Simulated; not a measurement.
ZrGe:
```
ZrGe
1.0
    7.10484     0.00000     0.00000
    0.00000     3.94670     0.00000
    0.00000     0.00000     5.42085
Zr Ge
4 4
Direct
  0.17806   0.25000   0.63314
  0.82194   0.75000   0.36686
  0.32194   0.75000   0.13314
  0.67806   0.25000   0.86686
  0.04746   0.25000   0.15437
  0.95254   0.75000   0.84563
  0.45254   0.75000   0.65437
  0.54746   0.25000   0.34563
```

Relaxed with PBE. Special points in fractions of this cell's reciprocal vectors: Γ (0.000, 0.000, 0.000); X (0.500, 0.000, 0.000); S (0.500, 0.500, 0.000); Y (0.000, 0.500, 0.000); Z (0.000, 0.000, 0.500); U (0.500, 0.000, 0.500); R (0.500, 0.500, 0.500); T (0.000, 0.500, 0.500).

List the band energies nearest the Fermi level at these points for DFT-PBE with PAW potentials.

In eV from the Fermi level; about four levels below and three above (degenerate sets whole), none deeper than 8.9 eV; points with the same levels are listed once.

```json
[
 {"k": "Γ", "below": "-0.80 -0.75 -0.39 -0.32", "above": "0.57 0.60 0.70"},
 {"k": "X", "below": "-1.03 -1.03 -0.18 -0.18", "above": "0.25 0.25 0.80 0.80"},
 {"k": "S", "below": "-1.81 -1.81 -1.81 -1.81", "above": "2.30 2.30 2.30 2.30"},
 {"k": "Y", "below": "-1.78 -1.78 -1.53 -1.53", "above": "2.11 2.11 2.15 2.15"},
 {"k": "Z", "below": "-0.94 -0.94 -0.32 -0.32", "above": "0.88 0.88 0.88 0.88"},
 {"k": "U", "below": "-0.92 -0.92 -0.88 -0.88", "above": "0.56 0.56 1.07 1.07"},
 {"k": "R", "below": "-1.50 -1.50 -1.50 -1.50", "above": "1.72 1.72 1.72 1.72"},
 {"k": "T", "below": "-0.84 -0.84 -0.65 -0.65", "above": "0.05 0.05 0.85 0.85"}
]
```

Space group Pnma. The workflow started from a Materials Project entry (that database holds measured and hypothetical structures alike); the Crystallography Open Database copy checked does not list it. Whether it is the stable phase at ambient conditions was not checked. The cell was relaxed with PBE under the symmetry of its start; its stability against distortions is not shown here. No spin polarisation was allowed. Spin–orbit coupling is left out wherever it is not named.

Potentials: the earlier of the program's two PAW sets.
